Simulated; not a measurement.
Yb2Sn in space group P6_3/mmc (No. 194; Yb on 2a, Yb on 2d, Sn on 2c), PBE (plane waves, PAW), all energies at zero smearing, with the estimated change up to a 700 eV cutoff added, with one set of potentials and settings (totals compare only within such a set). Cell of 6 atoms (4 Yb, 2 Sn): -67232.110 eV.

```json
[
 {"element": "Yb", "reference phase": "Fm-3m, 1 atoms in the cell", "E (eV/atom)": "-13795.0278"},
 {"element": "Sn", "reference phase": "Fd-3m, 2 atoms in the cell", "E (eV/atom)": "-6024.2128"}
]
```

Formation energy per atom, worked out: (-67232.110 − 4×(-13795.0278) − 2×(-6024.2128))/6 = -0.596 eV/atom (-57 kJ per mol of atoms), at 0 K, without zero-point energy or fitted corrections.

The workflow started from an entry of the Crystallography Open Database (COD). Whether it is the stable phase at ambient conditions was not checked. Symmetry was held in the PBE relaxation; its stability against distortions is not shown here. The workflow began spin-polarised and lost its moments. The 4f shell is in the valence. No Hubbard U is applied. The references are the lowest solids computed at this level, not always the standard phases. Spin–orbit coupling is left out wherever it is not named.

Potentials: the later of the program's two PAW sets.
